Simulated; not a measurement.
A: YAl₃ (space group P6_3/mmc), a = b = 6.2080 Å, c = 4.5929 Å, α = β = 90.00°, γ = 120.00°
B: PbO2 (space group Pbcn), a = 5.0641 Å, b = 5.9351 Å, c = 5.4796 Å, α = β = γ = 90.00°
C: LaGaO3 (space group R-3c), a = b = 5.5225 Å, c = 13.2735 Å, α = β = 90.00°, γ = 120.00°
D: AlWB (space group Cmcm), a = 3.194 Å, b = 13.914 Å, c = 3.101 Å, α = 90.00°, β = 90.00°, γ = 90.00°
E: NbN (space group P6_3/mmc), a = 2.9634 Å, b = 2.9634 Å, c = 11.1551 Å, α = 90.00°, β = 90.00°, γ = 120.00°

Scan: energy against volume (even scaling of the relaxed cell, symmetry kept). One method and one kind of scan serve all of them; meshes and ranges differ. AlWB is run without spin polarisation. All were relaxed with their symmetry unable to fall. At this level the bands of PbO2 touch or barely overlap. LaGaO3 is run without spin polarisation. NbN is run without spin polarisation. Spin-orbit coupling is left out. This is one of several known forms of LaGaO3; the measured ambient cells at hand have space group No. 62. This is one of several known forms of PbO2; the measured ambient cells at hand have space group No. 136. This structure of YAl3 comes from the Materials Project and wasn't matched to a measured cell, so whether it has been observed is unchecked. YAl3 is run without spin polarisation.

Q: Rank these by bulk modulus at fixed cell shape (fitted) (lowest first), as PBEsol (plane waves to 420 eV, PAW, scalar-relativistic) gives it.

A: A (76.5 GPa), B (115 GPa), C (181 GPa), D (239 GPa), E (331 GPa)

(Under strain, the slope of the energy per volume gives the stress and its curvature an elastic modulus.)
